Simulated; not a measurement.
CdSe (wurtzite, P6_3mc) under volume change, PBE (plane waves, PAW), shape and atoms relaxed at each volume.

| V (Å³/atom) | E − E(relaxed) (meV/atom) | P (GPa) | gap on the k-mesh (eV) |
|---|---|---|---|
| 27.075 | ___ | ___ | ___ |
| 27.968 | 16.8 | 3.19 | 0.68 |
| 28.860 | 4.0 | 1.46 | 0.61 |
| 29.753 | 0.0 | 0.00 | 0.54 |
| 30.645 | ___ | ___ | ___ |
| 31.538 | 13.3 | -2.26 | 0.42 |
| 32.431 | 28.4 | -3.14 | 0.36 |

**Question.** Some entries are withheld; supply them.

**Answer.** 
- 30.645, E − E(relaxed) (meV/atom): 3.5
- 30.645, P (GPa): -1.23
- 30.645, gap on the k-mesh (eV): 0.48
- 27.075, E − E(relaxed) (meV/atom): 40.2
- 27.075, P (GPa): 5.25
- 27.075, gap on the k-mesh (eV): 0.75

**Question.** What does a third-order Birch–Murnaghan fit give for V₀, B₀ and B′?

**Answer.** V₀ = 29.76 Å³/atom, B₀ = 44.6 GPa, B′ = 4.7.

**Question.** How does the gap respond to pressure near equilibrium?

**Answer.** dE_g/d ln V ≈ -2.2 eV, so dE_g/dP = −(dE_g/d ln V)/B₀ ≈ 49 meV/GPa (for the gap sampled on this mesh).

Symmetry was held in the PBE relaxation; phonons on a q-mesh show no instability. Scalar-relativistic: spin–orbit coupling is off unless named, which matters more the heavier the elements.

Potentials: the later of the program's two PAW sets.
